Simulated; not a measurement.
Starting cell, TaC (rock salt):

```
TaC
1.0
    0.00000     4.47586     4.47586
    2.23793     2.23793     4.47586
    2.23793     2.23793     0.00000
C Ta
2 2
Direct
  0.00000   0.00000   0.00000
  0.50000   0.00000   0.00000
  0.00000   0.50000   0.50000
  0.50000   0.50000   0.50000
```

A phonon eigenvector at X = (0.5, 0.5, 0.0) is frozen into this cell: atom i moves by Q times the vector below, so Q is the largest atomic displacement, in Å. The cell is held. (q is in reciprocal vectors of the primitive cell; the cell shown is doubled to hold the pattern.)

```
atom      x      y       z
----  -----  -----  ------
C1    0.000  0.000   0.266
C2    0.000  0.000  -0.266
Ta3   0.000  0.000   1.000
Ta4   0.000  0.000  -1.000
```

Level of theory: PBE (plane waves to 420 eV, PAW, scalar-relativistic). k mesh 18×18×18 (Γ-centred), Fermi-Dirac smearing 0.05 eV. Energies are smeared free energies. With partly filled bands, energies and forces of such displacements shift with the k mesh and the smearing. Spin-orbit coupling is left out, though Ta is heavy. TaC is run without spin polarisation. TaC was relaxed with its symmetry unable to fall. The zero of ΔE is the undisplaced structure. The last digit holds for this mesh only.

| Q (Å) | ΔE (meV/cell) |
|---|---|
| -0.1000 | 200.6 |
| -0.0833 | 138.0 |
| -0.0667 | 87.7 |
| -0.0500 | 49.1 |
| -0.0333 | withheld |
| -0.0167 | 5.4 |
| 0.0000 | 0.0 |
| 0.0167 | 5.4 |
| 0.0333 | withheld |
| 0.0500 | 49.1 |
| 0.0667 | 87.7 |
| 0.0833 | 138.0 |
| 0.1000 | 200.6 |

Problem. Fit an even polynomial form (powers 2, 4) to the given rows and predict ΔE at Q = 0.0333.

Solution. Least squares on the 11 given rows: ΔE = (19470)·Q² + (59240)·Q⁴, in meV/cell with Q in Å; root-mean-square residual 0.05 meV/cell. At 0.0333 the fit gives 21.7 meV/cell; the calculation gives 21.8 meV/cell, so the interpolation is off by -0.1 (-0.5 %). The quadratic term alone would give 21.6 meV/cell.

(For displaced atoms, the force is minus the slope of the energy, and its curvature is a force constant, which sets phonon frequencies.)
